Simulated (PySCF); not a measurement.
# What different calculations give for Br2FSb (SMILES [F][Sb]([Br])[Br])

```tsv
quantity	value	level	conditions
dipole moment	2.66 D	PBE/def2-TZVP, PySCF	[1]
dipole moment	2.75 D	r2SCAN/def2-TZVP, PySCF	[1]
highest occupied level	-7.32 eV	PBE/def2-TZVP, PySCF	[1]
highest occupied level	-7.64 eV	r2SCAN/def2-TZVP, PySCF	[1]
mean static polarisability	80.4 bohr³	PBE/def2-TZVP, PySCF	[1]
mean static polarisability	78.3 bohr³	r2SCAN/def2-TZVP, PySCF	[1]
orbital gap	4.39 eV	PBE/def2-TZVP, PySCF	[1]
orbital gap	4.83 eV	r2SCAN/def2-TZVP, PySCF	[1]
```

[1] gas phase, geometry PBE0-D3(BJ)/def2-SVP.

Each value carries the errors of the level beside it; levels differ from row to row.
